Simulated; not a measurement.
NbN (NiAs type, P6_3/mmc) under volume change, DFT-PBE with PAW potentials, shape and atoms relaxed at each volume.

| V (Å³/atom) | E − E(relaxed) (meV/atom) | P (GPa) |
|---|---|---|
| 9.942 | 98.9 | 35.00 |
| 10.270 | ? | ? |
| 10.598 | ? | ? |
| 10.926 | 0.0 | 0.00 |
| 11.253 | 8.8 | -8.40 |
| 11.581 | 33.5 | -15.55 |
| 11.909 | 71.7 | -21.63 |

Task: Some entries are withheld; supply them.

Result: 
- 10.270, E − E(relaxed) (meV/atom): 41.5
- 10.270, P (GPa): 21.43
- 10.598, E − E(relaxed) (meV/atom): 9.8
- 10.598, P (GPa): 9.86

Task: What does a third-order Birch–Murnaghan fit give for V₀, B₀ and B′?

Result: V₀ = 10.93 Å³/atom, B₀ = 303 GPa, B′ = 4.3.

The workflow started from a Materials Project entry (that database holds measured and hypothetical structures alike); the Crystallography Open Database files this formula in space group No. 194, but the cells were not matched. It is not the phase usual at ambient conditions (space group No. 225). The cell was relaxed with PBE under the symmetry of its start; its stability against distortions is not shown here. No spin polarisation was allowed.

Potentials: the later of the program's two PAW sets.
